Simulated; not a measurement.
# Y4N3 and its competing phases

These are results of DFT PBE, scalar-relativistic, plane waves, PAW, not measurements. All cells share a 420 eV cutoff and Γ-centred k meshes spaced about 0.3 Å⁻¹ or finer (0.25 for metals, 2π included). No spin polarisation.

Energies over the elements count from the elements' standard structures at the same level (N₂ as a molecule), with no fitted energy shifts.

These are static total energies at zero pressure. The k mesh leaves some 4 meV/atom of noise in the energy of each metallic cell. A magnetic state wasn't ruled out in cells without spin, among them Y4N3 R-3m.

The competitors are the elements and 1 reference phase of this chemical system (from databases or known types: YN), relaxed at the same level; other known phases may be missing.

The candidate was reached from: a cell proposed by chemical analogy.

```xyz
7
Lattice="1.7476 1.0090 11.5342 -1.7476 1.0090 11.5342 0.0000 -2.0180 11.5342" Properties=species:S:1:pos:R:3 pbc="T T T"
Y     0.0000    0.0000   21.7069
Y     0.0000    0.0000   30.4876
Y     0.0000    0.0000    4.1149
Y     0.0000    0.0000   12.8956
N     0.0000    0.0000    0.0000
N     0.0000    0.0000    8.6228
N     0.0000    0.0000   25.9797
```

Q: Where does it stand against these competitors?

A: Too close to call. Its formation energy is -1.458 eV/atom. The lowest competing mixture at this composition is this:

```tsv
phase	space group	source	share of atoms	ΔE_f (eV/atom)
Y	-	element	0.1429	0.000
YN	Fm-3m (No. 225)	textbook type	0.8571	-1.699
```

The mixture lies at -1.456 eV/atom, and the candidate lies level with it within the noise.
